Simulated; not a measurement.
Input:

Input:
```yaml
crystal:
  lattice:
    - [3.717310046, 0.0, 0.0]
    - [-1.858655023, 3.2192849336, 0.0]
    - [0.0, 0.0, 5.82007]
  atoms:
    - { symbol: Pt, position: [0.0, 0.0, 0.0] }
    - { symbol: Se, position: [0.6666666667, 0.3333333333, 0.77461] }
    - { symbol: Se, position: [0.3333333333, 0.6666666667, 0.22539] }
kpoints:
  mp_grid: { grid: [9, 9, 5] }
hamiltonian:
  xc: r2scan
  pseudopotentials: { kind: paw }
scf:
  occupations: { method: gaussian, width: 0.01 }
relax:
  f_tol: 0.01
  max_steps: 60
  cell: { stress_tol: 0.008 }
output: { eigenvalues: true }
```

Output (shortened):

```
Pseudopotential: Pt, paw, valence charge 18
Pseudopotential: Se, paw, valence charge 16
Functional definition: r2SCAN
Crystal: 3 atoms, lattice volume = 69.649 Å³
Basis set: ecut = 500 eV, 1773 PW (Γ), exchange–correlation on 120×120×180 points (64 copies of the dense FFT grid, shifted against one another)
Bands: 30, of which v1, the nominal top of the filled ones, is band 25 counted from 1 (24 counted from 0)
Symmetry: 12 space group operations
Space group: P-3m1 (ITA 164), of the structure as read, at distance tolerance 4.1e-5 Å
k-points: 50 of 405
SCF 1 converged in 7 iterations: F = -23494.415175 eV  dr2 = 1.71e-8
relax step   1: F+E_penalty+E_count = -23494.41517485 eV  Δ(F+E_penalty+E_count) = +0.000e0 eV  max|allowed force component| = 7.127e-3 eV/Å  Δτ_max = 0.0000 Å  P = -0.021 GPa  Ω = 69.649 Å³  (7 SCF iters, dr2 threshold 1.00e-7 eV, accepted)
Crystal: 3 atoms, lattice volume = 69.711 Å³
SCF 2 converged in 6 iterations: F = -23494.415162 eV  dr2 = 6.91e-10
relax step   2: F+E_penalty+E_count = -23494.41516189 eV  Δ(F+E_penalty+E_count) = +1.297e-5 eV  max|allowed force component| = 1.000e-2 eV/Å  Δτ_max = 0.0023 Å  P = +0.023 GPa  Ω = 69.711 Å³  energy of the carried Pulay correction = -8.040e-6 eV  (6 SCF …
Crystal: 3 atoms, lattice volume = 69.674 Å³
SCF 3 converged in 9 iterations: F = -23494.415178 eV  dr2 = 2.26e-13
relax step   3: F+E_penalty+E_count = -23494.41517759 eV  Δ(F+E_penalty+E_count) = -2.739e-6 eV  max|allowed force component| = 1.836e-4 eV/Å  Δτ_max = 0.0010 Å  P = +0.003 GPa  Ω = 69.674 Å³  energy of the carried Pulay correction = -3.288e-6 eV  (9 SCF iters, accepted)
Crystal: 3 atoms, lattice volume = 69.698 Å³
SCF 4 converged in 6 iterations: F = -23494.415176 eV  dr2 = 5.88e-11
relax step   4: F+E_penalty+E_count = -23494.41517590 eV  Δ(F+E_penalty+E_count) = +1.697e-6 eV  max|allowed force component| = 7.693e-4 eV/Å  Δτ_max = 0.0005 Å  P = +0.003 GPa  Ω = 69.698 Å³  energy of the carried Pulay correction = -6.398e-6 eV  (6 SCF …
Crystal: 3 atoms, lattice volume = 69.723 Å³
SCF 5 converged in 6 iterations: F = -23494.415174 eV  dr2 = 4.29e-11
relax step   5: F+E_penalty+E_count = -23494.41517406 eV  Δ(F+E_penalty+E_count) = +1.836e-6 eV  max|allowed force component| = 1.262e-4 eV/Å  Δτ_max = 0.0004 Å  P = +0.000 GPa  Ω = 69.723 Å³  energy of the carried Pulay correction = -9.567e-6 eV  (6 SCF …
Crystal: 3 atoms, lattice volume = 69.752 Å³
SCF 6 converged in 9 iterations: F = -23494.415171 eV  dr2 = 1.92e-13
relax step   6: F+E_penalty+E_count = -23494.41517081 eV  Δ(F+E_penalty+E_count) = +3.255e-6 eV  max|allowed force component| = 2.935e-5 eV/Å  Δτ_max = 0.0005 Å  P = +0.000 GPa  Ω = 69.752 Å³  energy of the carried Pulay correction = -1.338e-5 eV  (9 SCF iters, accepted)
Crystal: 3 atoms, lattice volume = 69.752 Å³
SCF 7 converged in 6 iterations: F = -23494.415186 eV  dr2 = 3.89e-13
relax step   7: F+E_penalty+E_count = -23494.41518572 eV  Δ(F+E_penalty+E_count) = -1.492e-5 eV  max|allowed force component| = 2.868e-5 eV/Å  Δτ_max = 0.0000 Å  P = +0.000 GPa  Ω = 69.752 Å³  stress off target by 3.08e-4 GPa  SCF on the basis re-selected at …
SCF converged after 6 iterations
Stability not checked: this state was not tested for a lower state beside it, because too few of the mixer's solves of this state at the end of the SCF gave a …
Free energy (F): -23494.415186 eV
Harris-Foulkes:  -23494.415186 eV  (|F-HF|=1.46e-11)
Internal energy: -23494.415186 eV  (E = F + TS)
E sigma→0 (E₀):  -23494.415186 eV
Fermi energy:    10.603589 eV
--- Per-component energies (eV) ---
  E_band       = -1117.521943
  E_kinetic    = 873.443880
  E_local      = -7932.318328  (includes V_loc(G=0)·N_el)
  E_nonlocal   = -988.060787
  E_hartree    = 3666.208878
  E_xc         = -446.328899
  E_vxc        = -548.837814  (∫ρ·V_xc dr)
  E_paw        = -13330.972443  (= ΣΔE_a)
  E_vpaw       = 113.706631  (= ΣTr[D̂ρ^β])
  E_aug_tail   = -0.000274  (compensation charges beyond the density's cutoff)
  E_vtau       = 32.126988  (kinetic-family band-sum trace: ∫τ·v_τ [+ j·A + Jᵃ·Aᵃ] dr)
  E_ewald      = -5332.626179
  E_core_change = -3.761035  (= ΣΔE_core)
  E_smearing   =  0.000000  (= −TS)
  E_closure    = 0.000000  (closes the sum)
  Σ components = -23494.415186   (vs F -23494.415186, Δ=0.00e0)
--- Forces (eV/Å), atoms counted from 1 ---
  atom   1  Pt     0.00000000     0.00000000     0.00000000
  atom   2  Se     0.00000000     0.00000000     0.00002868
  atom   3  Se     0.00000000     0.00000000    -0.00002868
  max |Σ_I F_I| component: 0.0 eV/Å
--- Stress (GPa, compression-positive) ---
        0.000308       0.000000       0.000000
        0.000000       0.000308       0.000000
        0.000000       0.000000       0.000276
  P = ⅓ Tr σ = 0.0003 GPa (0.003 kbar)
--- Band table (eV; the first three rows and the last of 50) ---
  k-point 0: bands = ["-90.9687", "-44.5796", "-44.5796", "-44.5159", "-38.5802", "-38.5802", "-38.5783", "-38.5783", "-38.5489", "-38.5489", "-38.5456", "-38.5456", "-38.5339", "-38.5333", "-5.0674", "-2.9156", "3.8494", "4.2900", "4.2900", "6.5783", …
  k-point 1: bands = ["-90.9687", "-44.5796", "-44.5796", "-44.5159", "-38.5802", "-38.5802", "-38.5783", "-38.5783", "-38.5488", "-38.5488", "-38.5457", "-38.5457", "-38.5339", "-38.5334", "-5.0127", "-3.0343", "4.1057", "4.2940", "4.2940", "6.5763", …
  k-point 2: bands = ["-90.9687", "-44.5796", "-44.5796", "-44.5159", "-38.5802", "-38.5802", "-38.5783", "-38.5783", "-38.5488", "-38.5488", "-38.5458", "-38.5458", "-38.5338", "-38.5334", "-4.9117", "-3.2336", "4.3006", "4.3006", "4.5807", "6.5730", …
  k-point 49: bands = ["-90.9684", "-44.5878", "-44.5878", "-44.5149", "-38.5797", "-38.5792", "-38.5792", "-38.5780", "-38.5490", "-38.5469", "-38.5469", "-38.5462", "-38.5332", "-38.5332", "-3.2353", "-3.2353", "4.1966", "4.4714", "4.4714", "6.0528", …
--- Relaxed structure (6 steps of the walk, 5 accepted, 1 SCFs on fresh bases) ---
  F+E_penalty+E_count = -23494.41518572 eV   max|allowed force component| = 2.868e-5 eV/Å   (the final SCF, on the basis selected at the relaxed cell)
  cell:  # Å, volume = 69.7521 Å³
    - [3.7171218058336266, 0.0, 0.0]
    - [-1.8585609029168133, 3.219121912813008, 0.0]
    - [0.0, 0.0, 5.829251801940823]
  atoms:
    - { symbol: Pt, position: [0.0, 0.0, 0.0] }
    - { symbol: Se, position: [0.6666666666666666, 0.3333333333333333, 0.7750325119121841] }
    - { symbol: Se, position: [0.3333333333333333, 0.6666666666666666, 0.22496748808781597] }
```

Cost: roughly 40 core-seconds on shared cores.

Symmetry was held in the r²SCAN relaxation. The run is not spin-polarised. A crystal of weakly bound layers computed without a dispersion correction: the cell and the soft elastic constants depend strongly on that. Scalar-relativistic: spin–orbit coupling is off unless named, which matters more the heavier the elements.

Potentials: the later of the program's two PAW sets.

The program is a plane-wave DFT code.
